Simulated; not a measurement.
## How fast do states decay in the gap?

For a tunnel junction or a leaky gate film, the slowest evanescent state at the electrodes' Fermi level sets the resistance.

The reference row is sapphire. The Fermi level is put at mid-gap. Of the planes computed for each crystal, the one with the slowest decay is listed. Wanted: the thickness for 8 decades of attenuation, and how many decades a 2.0 nm film gains over the reference.

**Data**

Levels of theory: plane, in the cell as filed, gap, decay constant k, slowest state: r²SCAN, complex band structure, on cells taken as filed or relaxed beforehand.

Working rules: decades per nm = 2k × 10 Å/ln 10 = 8.686 k; thickness = 8/(decades per nm); extra decades of a 2.0 nm film = 2.0 × (row − reference).

```tsv
crystal	plane, in the cell as filed	gap on the mesh (eV)	k at mid-gap (1/Å)	planes computed	slowest state	decades per nm	thickness (nm)	decades beyond the reference
ZnS (P3m1, hP16)	(001)	2.75	0.175	1	at Γ	1.520	5.26	−3.8
β-Ga2O3	(001)	2.95	0.228	2	at Γ	1.980	4.04	−2.8
sapphire (α-Al2O3), reference	(001)	6.77	0.391	2	at Γ	3.396	2.36	0.0
RbSrCO3F (P-6m2, hP7)	(110)	4.68	0.465	1	at Γ	4.039	1.98	1.3
```

Whether these are the forms stable at ambient conditions was not checked: RbSrCO3F (P-6m2, hP7). No claim is made that these are known or stable phases: ZnS (P3m1, hP16). Cells under pressure at the level used (negative: too large): sapphire −7 GPa, RbSrCO3F (P-6m2, hP7) −3 GPa. Spin–orbit coupling is left out unless named; it moves the gap of β-Ga2O3 by under 0.05 eV; no shift is given for RbSrCO3F (P-6m2, hP7).

**Worked example**

The steps for RbSrCO3F (P-6m2, hP7):

1. decades per nm: 8.686 × 0.465 = 4.039
2. thickness: 8/4.039 = 1.98 nm
3. decades beyond the reference: 2.0 × (4.039 − 3.396) = 1.3

**Result**

By decades per nm (highest first): RbSrCO3F (P-6m2, hP7) (4.039 ± 0.24), sapphire (3.396 ± 0.20), β-Ga2O3 (1.980 ± 0.12), ZnS (P3m1, hP16) (1.520 ± 0.091). The ± follows from allowances picked for this note (decay constant k 6 %), carried to first order and added in quadrature; ≈ joins neighbours closer than their two ± added in quadrature. On this figure 1 of 3 candidates do clearly better than the reference.

**Caveats**

The gaps are the functional's own, as a rule smaller than measured ones, and k shrinks with them; planes not computed could decay more slowly; interface matching and symmetry filtering by the electrodes are not included. Where several phases of a formula are at hand, those over 0.1 eV/atom above the lowest were not drawn (by r²SCAN where it compared them, else by the largest value; a layered or molecular lowest phase counts only with a dispersion term); other phases could lie lower still. Crystals of Pb, Bi, Tl or Hg, those whose gap spin–orbit coupling moves by over 0.3 eV, and those of Te, I or Sb with no such test at hand were not drawn. Values belong to the structures named, which need not be the stable ones; other polymorphs differ. The rows are a sample and no shortlist: familiar crystals first, some related and some not, whatever their agreement with measurement; tables with many equal figures were not kept. Limits of the draw: gap over 1 eV, no layered crystals, primitive or conventional cells alone; no unfamiliar magnets, and cubic perovskites only if shown or known to be stable. As a rule kept out of such tables: 4f compounds, open-shell compounds run without a Hubbard term, cells found unstable in the tests at hand, cells close to a higher symmetry, and runs set to a pressure or over 12 % in volume from the crystal's fullest run.
